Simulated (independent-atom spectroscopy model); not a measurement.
Simulated survey. Each area is atoms × Dirac-Hartree-Slater cross section × dipole angular factor (unpolarised light) × TPP-2M mean free path, with flat transmission and tabulated elemental binding energies, so there are no chemical shifts. The TPP-2M gap parameter is set to 0, which shortens the paths if the solid is an insulator. Listed are full shells bound by more than 14 eV, with kinetic energy above 150 eV and area above 1 % of the strongest (a doublet is listed only if both partners pass the cuts on binding and kinetic energy, and then whole if its stronger partner passes 1 %); Auger lines and the 2s levels of N, O and F are left out, and shallow levels are bands in real solids. Conditions: photon energy 1486.7 eV, 54.7° between source and analyser; density 4.225 g/cm³.

**Question.** Every element of the compound shows at least one peak. Which elements are present, and in what ratio?

| binding energy (eV) | relative intensity |
| --- | --- |
| 15.3 | 4.9 |
| 16.3 | 2.6 |
| 29.2 | 5.0 |
| 29.8 | 3.4 |
| 30.5 | 3.0 |
| 112.0 | 28.3 |
| 113.0 | 19.4 |
| 120.8 | 13.5 |
| 124.9 | 7.0 |
| 180.1 | 6.7 |
| 239.1 | 42.5 |
| 248.7 | 21.8 |
| 326.7 | 17.9 |
| 685.4 | 100.0 |
| 1217.0 | 42.6 |
| 1248.1 | 20.4 |

In this model the signal per atom, relative to the largest, is 0.498 for the peak at 239.1, 1.00 for the peak at 1217.0, 0.391 for the peak at 685.4.

**Answer.** Rb₂GeF₆. Assignments: 15.3 Rb 4p3/2, 16.3 Rb 4p1/2, 29.2 Ge 3d5/2, 29.8 Ge 3d3/2, 30.5 Rb 4s, 112.0 Rb 3d5/2, 113.0 Rb 3d3/2, 120.8 Ge 3p3/2, 124.9 Ge 3p1/2, 180.1 Ge 3s, 239.1 Rb 3p3/2, 248.7 Rb 3p1/2, 326.7 Rb 3s, 685.4 F 1s, 1217.0 Ge 2p3/2, 1248.1 Ge 2p1/2. Intensity over signal per atom gives Rb 42.5/0.498 ≈ 85, Ge 42.6/1.00 ≈ 43, F 100.0/0.391 ≈ 260, in the ratio 2 : 1 : 6.
